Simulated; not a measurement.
Input file for the program:

Input:
```yaml
crystal:
  lattice:
    - [7.8128274836, 0.0, 0.0]
    - [-3.9064137418, 6.7661070762, 0.0]
    - [0.0, 0.0, 5.3119298597]
  atoms:
    - { symbol: Ti, position: [0.6666666667, 0.3333333333, 0.7398117497] }
    - { symbol: Ti, position: [0.6666666667, 0.3333333333, 0.2601882503] }
    - { symbol: Ti, position: [0.3333333333, 0.6666666667, 0.7398117497] }
    - { symbol: Ti, position: [0.3333333333, 0.6666666667, 0.2601882503] }
    - { symbol: Ti, position: [0.7496834637, 0.7496834637, 0.5] }
    - { symbol: Ti, position: [0.0, 0.2503165363, 0.5] }
    - { symbol: Ti, position: [0.2503165363, 0.0, 0.5] }
    - { symbol: Ti, position: [0.2397176293, 0.2397176293, 0.0] }
    - { symbol: Ti, position: [0.0, 0.7602823707, 0.0] }
    - { symbol: Ti, position: [0.7602823707, 0.0, 0.0] }
    - { symbol: Ga, position: [0.3862834458, 0.3862834458, 0.5] }
    - { symbol: Ga, position: [0.0, 0.6137165542, 0.5] }
    - { symbol: Ga, position: [0.6137165542, 0.0, 0.5] }
    - { symbol: Sb, position: [0.602679548, 0.602679548, 0.0] }
    - { symbol: Sb, position: [0.0, 0.397320452, 0.0] }
    - { symbol: Sb, position: [0.397320452, 0.0, 0.0] }
kpoints:
  mp_grid: { grid: [6, 6, 8] }
  band_path:
    path:
      - [[0.0, 0.0, 0.0], [0.5, 0.0, 0.0], [0.3333333333, 0.3333333333, 0.0], [0.0, 0.0, 0.0], [0.0, 0.0, 0.5], [0.5, 0.0, 0.5], [0.3333333333, 0.3333333333, 0.5], [0.0, 0.0, 0.5]]  # Γ-M-K-Γ-A-L-H-A
      - [[0.5, 0.0, 0.5], [0.5, 0.0, 0.0]]  # L-M
      - [[0.3333333333, 0.3333333333, 0.5], [0.3333333333, 0.3333333333, 0.0]]  # H-K
    npoints: 7
hamiltonian:
  xc: r2scan
  pseudopotentials: { paw: { folder: ./paw }, kind: paw }
scf:
  n_extra_bands: 32
  convergence: { dr2_threshold: 0.0000000001 }
  occupations: { method: gaussian, width: 0.05 }
checkpoint: { write: metal.run }
output:
  forces: true
  stress: true
  eigenvalues: true
  cutoff_correction: 700 eV
  dos:
    e_range: [-15.0, 12.0]
    de: 0.05
    nscf_kmesh: { grid: [9, 9, 12] }
    projected: { site_lists: { cell: [Ga, Sb, Ti] } }
```

Output (shortened):

```
Pseudopotential: Ti, paw, valence charge 12
Pseudopotential: Ga, paw, valence charge 13
Pseudopotential: Sb, paw, valence charge 15
Functional definition: r2SCAN
Crystal: 16 atoms, lattice volume = 280.802 Å³
Basis set: ecut = 500 eV, 7093 PW (Γ), exchange–correlation on 240×240×160 points (64 copies of the dense FFT grid, shifted against one another)
Bands: 134, of which v1, the nominal top of the filled ones, is band 102 counted from 1 (101 counted from 0)
Symmetry: 12 space group operations
Space group: P-62m (ITA 189), of the structure as read, at distance tolerance 6.5e-5 Å
k-points: 35 of 288 (time reversal used)
SCF iter   1: F=—  HF=-55924.272861 eV  |F-HF|=—  |Δ(HF+E_count)|=         —  Δρ=6.24e-2  dr2=2.72e1  dr2_τ=5.13e-1  ethr=3.10e-3  ⟨swp⟩=6.0  Hψ=16093  notcnv=0  defer=28
preconditioner: auto → Kerker (q_TF=auto, 2.587 Å⁻¹)
SCF iter   2: F=—  HF=-55922.249018 eV  |F-HF|=—  |Δ(HF+E_count)|=    2.02e0  Δρ=5.19e-2  dr2=1.53e1  dr2_τ=7.68e-1  ethr=3.10e-3  ⟨swp⟩=3.3  Hψ=9252  notcnv=0  defer=884
SCF iter   3: F=—  HF=-55921.634412 eV  |F-HF|=—  |Δ(HF+E_count)|=   6.15e-1  Δρ=2.77e-2  dr2=5.39e0  dr2_τ=8.60e-2  ethr=3.10e-3  ⟨swp⟩=3.0  Hψ=7260  notcnv=0  defer=878
SCF iter   4: F=—  HF=-55921.172429 eV  |F-HF|=—  |Δ(HF+E_count)|=   4.62e-1  Δρ=1.43e-2  dr2=1.22e0  dr2_τ=2.15e-2  ethr=2.64e-3  ⟨swp⟩=2.2  Hψ=5285  notcnv=0  defer=874
SCF iter   5: F=—  HF=-55920.981497 eV  |F-HF|=—  |Δ(HF+E_count)|=   1.91e-1  Δρ=6.15e-3  dr2=2.72e-1  dr2_τ=1.12e-2  ethr=5.99e-4  ⟨swp⟩=2.6  Hψ=5709  notcnv=0  defer=876
SCF iter   6: F=—  HF=-55920.955690 eV  |F-HF|=—  |Δ(HF+E_count)|=   2.58e-2  Δρ=2.28e-3  dr2=2.17e-2  dr2_τ=4.93e-4  ethr=1.34e-4  ⟨swp⟩=2.0  Hψ=4921  notcnv=0  defer=876
SCF iter   7: F=—  HF=-55920.954119 eV  |F-HF|=—  |Δ(HF+E_count)|=   1.57e-3  Δρ=1.03e-3  dr2=4.44e-3  dr2_τ=1.16e-4  ethr=1.06e-5  ⟨swp⟩=2.0  Hψ=5206  notcnv=0  defer=876
SCF iter   8: F=—  HF=-55920.954606 eV  |F-HF|=—  |Δ(HF+E_count)|=   4.87e-4  Δρ=3.92e-4  dr2=5.74e-4  dr2_τ=1.04e-5  ethr=2.18e-6  ⟨swp⟩=2.0  Hψ=5065  notcnv=0  defer=876
SCF iter  18: F=-55920.954382 eV  HF=-55920.954382 eV  |F-HF|=4.37e-11  |Δ(HF+E_count)|=  7.28e-11  Δρ=1.32e-7  dr2=6.79e-11  dr2_τ=1.16e-12  ethr=1.00e-12  ⟨swp⟩=9.9  Hψ=22712  notcnv=0
SCF 1 converged in 18 iterations: F = -55920.954382 eV  dr2 = 6.79e-11
NSCF: frozen V_eff on 66 k-points
NSCF: frozen V_eff on 84 k-points
SCF converged after 18 iterations
Free energy (F): -55920.954382 eV
Harris-Foulkes:  -55920.954382 eV  (|F-HF|=4.37e-11)
Internal energy: -55920.942371 eV  (E = F + TS)
E sigma→0 (E₀):  -55920.948376 eV
Entropy (-TS):   -0.012011 eV (-0.751 meV/atom)
Estimated correction to a cutoff of 700 eV: -0.042351 eV
Fermi energy:    13.798035 eV
--- Per-component energies (eV) ---
  E_band       = -2001.362082
  E_kinetic    = 3638.499543
  E_local      = -16473.959979  (includes V_loc(G=0)·N_el)
  E_nonlocal   = 1502.082631
  E_hartree    = 7722.160185
  E_xc         = -1570.956598
  E_vxc        = -2075.195840  (∫ρ·V_xc dr)
  E_paw        = -30227.633051  (= ΣΔE_a)
  E_vpaw       = -4167.518576  (= ΣTr[D̂ρ^β])
  E_aug_tail   = -0.000010  (compensation charges beyond the density's cutoff)
  E_vtau       = 130.409605  (kinetic-family band-sum trace: ∫τ·v_τ [+ j·A + Jᵃ·Aᵃ] dr)
  E_ewald      = -20508.159502
  E_core_change = -2.975589  (= ΣΔE_core)
  E_smearing   = -0.012011  (= −TS)
  E_closure    = 0.000000  (closes the sum)
  Σ components = -55920.954382   (vs F -55920.954382, Δ=0.00e0)
  [band-id]    e_kinetic+e_local+e_nonlocal+2·e_hartree+e_vxc+e_vpaw+e_augmentation_tail+e_vtau = -2001.362256   (vs E_band -2001.362082, Δ=-1.75e-4)
--- Forces (eV/Å), atoms counted from 1 ---
  atom   1  Ti     0.00000000     0.00000000     0.00122985
  atom   2  Ti     0.00000000     0.00000000    -0.00122985
  atom   3  Ti     0.00000000     0.00000000     0.00122985
  atom   4  Ti     0.00000000     0.00000000    -0.00122985
  atom   5  Ti    -0.00005120    -0.00008869     0.00000000
  atom   6  Ti    -0.00005120     0.00008869     0.00000000
  atom   7  Ti     0.00010241     0.00000000     0.00000000
  atom   8  Ti    -0.00004533    -0.00007852     0.00000000
  atom   9  Ti    -0.00004533     0.00007852     0.00000000
  atom  10  Ti     0.00009067     0.00000000     0.00000000
  atom  11  Ga     0.00013022     0.00022554     0.00000000
  atom  12  Ga     0.00013022    -0.00022554     0.00000000
  atom  13  Ga    -0.00026043     0.00000000     0.00000000
  atom  14  Sb     0.00099452     0.00172255     0.00000000
  atom  15  Sb     0.00099452    -0.00172255     0.00000000
  atom  16  Sb    -0.00198903     0.00000000     0.00000000
  max |Σ_I F_I| component: 1.93e-17 eV/Å
--- Stress (GPa, compression-positive) ---
       -0.003802       0.000000       0.000000
        0.000000      -0.003802       0.000000
        0.000000       0.000000       0.000852
  P = ⅓ Tr σ = -0.0023 GPa (-0.023 kbar)
--- Band table (eV; the first three rows and the last of 35) ---
  k-point 0: bands = ["-45.7914", "-45.7802", "-45.7802", "-45.7645", "-45.7626", "-45.7626", "-45.2387", "-45.2386", "-45.1109", "-45.1109", "-21.0880", "-21.0750", "-21.0536", "-21.0536", "-21.0256", "-21.0256", "-21.0064", "-20.9727", "-20.9727", …
  k-point 1: bands = ["-45.7909", "-45.7800", "-45.7800", "-45.7650", "-45.7628", "-45.7628", "-45.2346", "-45.2346", "-45.1151", "-45.1151", "-21.0886", "-21.0702", "-21.0606", "-21.0606", "-21.0192", "-21.0192", "-21.0061", "-20.9706", "-20.9706", …
  k-point 2: bands = ["-45.7895", "-45.7795", "-45.7795", "-45.7664", "-45.7632", "-45.7632", "-45.2234", "-45.2233", "-45.1267", "-45.1266", "-21.0889", "-21.0713", "-21.0713", "-21.0582", "-21.0100", "-21.0100", "-21.0070", "-20.9782", "-20.9782", …
  k-point 34: bands = ["-45.7870", "-45.7789", "-45.7789", "-45.7685", "-45.7641", "-45.7641", "-45.1995", "-45.1995", "-45.1509", "-45.1509", "-21.0913", "-21.0761", "-21.0761", "-21.0307", "-21.0242", "-20.9980", "-20.9980", "-20.9885", "-20.9885", …
```

Cost: around 18 core-minutes (rough) on shared cores.

The first step of the workflow began from a Materials Project structure, measured or hypothetical; the Crystallography Open Database copy checked does not list it. With Ga and Sb taken as one species the cell has the higher symmetry P6_3/mcm, so it may be an ordered model of a mixed-site phase. Its standing as an ambient phase is unchecked. The cell was relaxed with r²SCAN under the symmetry of its start; its stability against distortions is not shown here. The run is not spin-polarised. Scalar-relativistic: spin–orbit coupling is off unless named, which matters more the heavier the elements.

Potentials: the earlier of the program's two PAW sets. The files were generated under PBE; for other functionals the program regenerates the frozen cores, and for LDA and PBEsol the local potential too.

The program is a plane-wave DFT code.
